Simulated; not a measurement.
**Computed properties of ScNi$_{3}$N**

ScNi3N (anti-perovskite, Pm-3m), a = 3.839 Å, b = 3.839 Å, c = 3.839 Å, α = 90.00°, β = 90.00°, γ = 90.00°.

Space group Pm-3m (No. 221), anti-perovskite; conventional cell a = b = c = 3.839 Å, α = β = γ = 90.00°.

Method: r²SCAN (plane waves, PAW). The cell and atoms are relaxed at this level. Other levels are named where they apply.

### Cell and energy

| Quantity | Result |
|---|---|
| Volume per atom | 11.32 Å³ |
| Density | 6.90 g/cm³ |
| Formation energy from the elements (no fitted shifts) | -31 kJ/mol of atoms |

### Electronic structure

| Quantity | Value |
|---|---|
| Electronic character | metallic (no gap) |
| Density of states at the Fermi level | 0.42 states/eV per atom (mean over ±0.08 eV) |

### Magnetism

| Property | Value |
|---|---|
| Magnetic order | non-magnetic (starting moments vanished) |

### Mechanics

| Property | Result |
|---|---|
| Bulk modulus (Birch–Murnaghan fit) | 195 GPa |
| Pressure derivative B′ | 4.5 |
| Elastic constants (relaxed ions, GPa) | C11 = 324, C12 = 131, C44 = 29.2 |
| Mechanical stability | stable (all eigenvalues of C positive) |
| Hill bulk and shear moduli | 195 and 48.2 GPa |
| Young's modulus | 134 GPa |
| Poisson's ratio | 0.39 |
| Debye temperature from the elastic constants | 396 K |

### Charges

| Property | Value |
|---|---|
| Bader charges | Sc +1.57, Ni -0.09, N -1.29 e |

The start of the workflow was typed in or built on a structure type; neither database checked (COD, Materials Project) lists it. Its standing as an ambient phase is unchecked. Symmetry was held in the r²SCAN relaxation; whether a distortion lowers the energy is not shown. The workflow began spin-polarised and lost its moments. As this level gives no gap, shear constants depend on the k-mesh and smearing (Fermi–Dirac, 0.1 eV here). The references are the lowest solids computed at this level, not always the standard phases (solids in place of the gases).

Potentials: the earlier of the program's two PAW sets. The files were generated under PBE; for other functionals the program regenerates the frozen cores, and for LDA and PBEsol the local potential too.
